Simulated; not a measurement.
V2OTe2:
```
V2OTe2
1.0
    3.94770     0.00000     0.00000
    0.00000     3.94770     0.00000
    0.00000     0.00000    34.00000
O V Te
1 2 2
Cartesian
  0.00000   0.00000  17.00000
  1.97385   0.00000  17.00000
  0.00000   1.97385  17.00000
  1.97385   1.97385  18.96045
  1.97385   1.97385  15.03955
```
The run is spin-polarised; directions of the spins, atom by atom: 0 ↑ ↓ 0 0.
Free-standing layer in the xy plane with vacuum along z and no interaction between images.

Relaxed with r²SCAN+D4.

Question: All from r²SCAN+D4 (plane waves, PAW), unless another level is named. Give the electronic character.

Answer: metallic.

Question: Next, the work function?

Answer: 5.10 eV.

Space group P4/mmm (V2Se2O-type). The layer was typed in or built on a layer type; whether it exists free-standing was not checked. The cell was relaxed with r²SCAN+D4 under the symmetry of its start, as lowered by the spin order; its stability against distortions is not shown here. Spin order of the final state: antiferromagnetic, chosen from 3 collinear starts compared on coarse meshes (ties went to the first, and starts can fall back to one state), not a proven ground state. Other orbital occupations within this spin state were not tried. No Hubbard U is applied. The compound may be a true metal, but semilocal functionals without U, or a wrong spin order, can also close a gap. Spin–orbit coupling is left out wherever it is not named.

Potentials: the later of the program's two PAW sets.
